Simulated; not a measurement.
A starting guess for Pb:

```xyz
1
Lattice="0.0000 2.4750 2.4750 2.4750 0.0000 2.4750 2.4750 2.4750 0.0000" Properties=species:S:1:pos:R:3 pbc="T T T"
Pb     0.0000     0.0000     0.0000
```

Task: What pressure does PBEsol in a plane-wave PAW code find here?

Result: -0.6 GPa.

Task: Cell and atoms are relaxed under the start's symmetry. What changes?

Result: The volume shrinks by 1.4 % and the energy changes by -1 meV/atom; space group Fm-3m. Structure at the end of this first relaxation, on an 11×11×11 k-mesh:
```xyz
1
Lattice="0.0000 2.4631 2.4631 2.4631 0.0000 2.4631 2.4631 2.4631 0.0000" Properties=species:S:1:pos:R:3 pbc="T T T"
Pb     0.0000     0.0000     0.0000
```

The cell was relaxed with PBEsol under the symmetry of its start. Scalar-relativistic: spin–orbit coupling is off unless named, which matters more the heavier the elements.

Potentials: the later of the program's two PAW sets.
